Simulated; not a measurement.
A starting guess for Hf2Si:

```yaml
crystal:
  lattice:
    - [4.59678, 0.00000, 0.00000]
    - [-2.29839, 3.98093, 0.00000]
    - [0.00000, 0.00000, 5.63232]
  atoms:
    - { symbol: Si, position: [0.33333, 0.66667, 0.25000] }
    - { symbol: Si, position: [0.66667, 0.33333, 0.75000] }
    - { symbol: Hf, position: [0.00000, 0.00000, 0.00000] }
    - { symbol: Hf, position: [0.00000, 0.00000, 0.50000] }
    - { symbol: Hf, position: [0.33333, 0.66667, 0.75000] }
    - { symbol: Hf, position: [0.66667, 0.33333, 0.25000] }
```

Question: What pressure does the unnamed program at the PBE level (PAW) find here?

Answer: 11.3 GPa.

Question: Cell and atoms are relaxed under the start's symmetry. What changes?

Answer: The volume grows by 7.6 % and the energy changes by -46 meV/atom; space group P6_3/mmc. Structure at the end of this first relaxation, on a coarse k-mesh:
```yaml
crystal:
  lattice:
    - [4.73656, 0.00000, 0.00000]
    - [-2.36828, 4.10198, 0.00000]
    - [0.00000, 0.00000, 5.70559]
  atoms:
    - { symbol: Si, position: [0.33333, 0.66667, 0.25000] }
    - { symbol: Si, position: [0.66667, 0.33333, 0.75000] }
    - { symbol: Hf, position: [0.00000, 0.00000, 0.00000] }
    - { symbol: Hf, position: [0.00000, 0.00000, 0.50000] }
    - { symbol: Hf, position: [0.33333, 0.66667, 0.75000] }
    - { symbol: Hf, position: [0.66667, 0.33333, 0.25000] }
```

The cell is a constructed one: a structure type filled with these elements; neither database checked (COD, Materials Project) lists it. Whether it is the stable phase at ambient conditions was not checked. The cell was relaxed with PBE under the symmetry of its start; whether a distortion lowers the energy is not shown. No spin polarisation was allowed. Spin–orbit coupling is left out wherever it is not named.

Potentials: the later of the program's two PAW sets.
